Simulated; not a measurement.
Ge4Ir (P3_121), relaxed with PBEsol (plane waves, PAW): a = b = 6.199 Å, c = 7.792 Å, α = β = 90.00°, γ = 120.00°.

ΔH_f (eV/atom): -0.22
B₀ by P(V) fit (GPa): 123

The same phase is relaxed and computed with r²SCAN in the same code. What are the cell and these values now?

a = b = 6.2334 Å, c = 7.8066 Å, α = β = 90.00°, γ = 120.00°.

* **ΔH_f (eV/atom)**: -0.12
* **B₀ by P(V) fit (GPa)**: 122

Standing as an ambient phase not checked: Ge4Ir, P3_121 (Ge on 3a, Ge on 3a, Ge on 6c, Ir on 3b). All cells were relaxed under the symmetry of their starts (and spin orders); stability against distortions was not tested throughout. Rows with no word on spin ran without spin polarisation. Spin–orbit coupling is left out wherever it is not named.

Potentials: the later of the program's two PAW sets.

The program is a plane-wave DFT code.

Formation energies count from the lowest solids of the elements computed at the same level, not from gases.
